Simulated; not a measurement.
Geometry optimisation: input, command and trajectory.

```yaml
crystal:
  lattice:
    - [6.0907640259, 0.0, 0.0]
    - [0.0, 6.0907640259, 0.0]
    - [0.0, 0.0, 6.0907640259]
  atoms:
    - { symbol: Sb, position: [0.0, 0.5, 0.25] }
    - { symbol: Sb, position: [0.0, 0.5, 0.75] }
    - { symbol: Sb, position: [0.25, 0.0, 0.5] }
    - { symbol: Sb, position: [0.75, 0.0, 0.5] }
    - { symbol: Sb, position: [0.5, 0.75, 0.0] }
    - { symbol: Sb, position: [0.5, 0.25, 0.0] }
    - { symbol: Au, position: [0.0, 0.0, 0.0] }
    - { symbol: Au, position: [0.5, 0.5, 0.5] }
basis:
  ecutwfc: 420
kpoints:
  mp_grid: { grid: [4, 4, 4] }
hamiltonian:
  xc: pbe
scf:
  occupations: { method: gaussian, width: 0.1 }
  lower_state_search: "off"
output:
  forces: true
  stress: true
  eigenvalues: true
relax:
  adjacent_minimum: "off"
  f_tol: 0.04
  max_steps: 70
  cell: { stress_tol: 0.4 }
```

```bash
dft run input.yaml --threads 1 --pin off --max-ram 2560MiB --backend cpu --events-out ev --progress --plain --runs-dir out
```

Computed with DFT PBE, scalar-relativistic, plane waves, PAW.

Of 4 frames 4 are shown, positions in Å and forces in eV/Å; the SCF threshold varies from step to step. Steps run on the plane waves of an earlier cell, with a Pulay correction in the pressure. The basis is chosen afresh for the last frame, the zero of the energies, and at times for earlier ones too; energy and pressure step there, also at an unchanged geometry.

```xyz
8
Lattice="6.0908 0.0000 0.0000 0.0000 6.0908 0.0000 0.0000 0.0000 6.0908" Properties=species:S:1:pos:R:3:forces:R:3 pbc="T T T" step=1 free_energy_over_end_meV_per_atom=37.55 pressure_GPa=-4.51
Sb    0.0000    3.0454    1.5227    0.0000    0.0000    0.0000
Sb    0.0000    3.0454    4.5681    0.0000    0.0000    0.0000
Sb    1.5227    0.0000    3.0454    0.0000    0.0000    0.0000
Sb    4.5681    0.0000    3.0454    0.0000    0.0000    0.0000
Sb    3.0454    4.5681    0.0000    0.0000    0.0000    0.0000
Sb    3.0454    1.5227    0.0000    0.0000    0.0000    0.0000
Au    0.0000    0.0000    0.0000    0.0000    0.0000    0.0000
Au    3.0454    3.0454    3.0454    0.0000    0.0000    0.0000
8
Lattice="5.8362 0.0000 0.0000 0.0000 5.8362 0.0000 0.0000 0.0000 5.8362" Properties=species:S:1:pos:R:3:forces:R:3 pbc="T T T" step=2 free_energy_over_end_meV_per_atom=5.83 pressure_GPa=2.46
Sb    0.0000    2.9181    1.4591    0.0000    0.0000    0.0000
Sb    0.0000    2.9181    4.3772    0.0000    0.0000    0.0000
Sb    1.4591    0.0000    2.9181    0.0000    0.0000    0.0000
Sb    4.3772    0.0000    2.9181    0.0000    0.0000    0.0000
Sb    2.9181    4.3772    0.0000    0.0000    0.0000    0.0000
Sb    2.9181    1.4591    0.0000    0.0000    0.0000    0.0000
Au    0.0000    0.0000    0.0000    0.0000    0.0000    0.0000
Au    2.9181    2.9181    2.9181    0.0000    0.0000    0.0000
8
Lattice="5.9211 0.0000 0.0000 0.0000 5.9211 0.0000 0.0000 0.0000 5.9211" Properties=species:S:1:pos:R:3:forces:R:3 pbc="T T T" step=3 free_energy_over_end_meV_per_atom=-0.57 pressure_GPa=-0.40
Sb    0.0000    2.9606    1.4803    0.0000    0.0000    0.0000
Sb    0.0000    2.9606    4.4408    0.0000    0.0000    0.0000
Sb    1.4803    0.0000    2.9606    0.0000    0.0000    0.0000
Sb    4.4408    0.0000    2.9606    0.0000    0.0000    0.0000
Sb    2.9606    4.4408    0.0000    0.0000    0.0000    0.0000
Sb    2.9606    1.4803    0.0000    0.0000    0.0000    0.0000
Au    0.0000    0.0000    0.0000    0.0000    0.0000    0.0000
Au    2.9606    2.9606    2.9606    0.0000    0.0000    0.0000
8
Lattice="5.9211 0.0000 0.0000 0.0000 5.9211 0.0000 0.0000 0.0000 5.9211" Properties=species:S:1:pos:R:3:forces:R:3 pbc="T T T" step=4 free_energy_over_end_meV_per_atom=0.00 pressure_GPa=-0.39
Sb    0.0000    2.9606    1.4803    0.0000    0.0000    0.0000
Sb    0.0000    2.9606    4.4408    0.0000    0.0000    0.0000
Sb    1.4803    0.0000    2.9606    0.0000    0.0000    0.0000
Sb    4.4408    0.0000    2.9606    0.0000    0.0000    0.0000
Sb    2.9606    4.4408    0.0000    0.0000    0.0000    0.0000
Sb    2.9606    1.4803    0.0000    0.0000    0.0000    0.0000
Au    0.0000    0.0000    0.0000    0.0000    0.0000    0.0000
Au    2.9606    2.9606    2.9606    0.0000    0.0000    0.0000
```

The start puts this composition into another compound's structure type, which needn't suit it. At the end the space group is Pm-3n (tolerance 0.05 Å).

The run took 45 s on 1 thread of Intel(R) Xeon(R) 6975P-C (Granite Rapids) (shared host), peak memory 0.55 GiB.

The k mesh is coarse. Spin–orbit coupling is left out, which can shift energies with elements as heavy as these.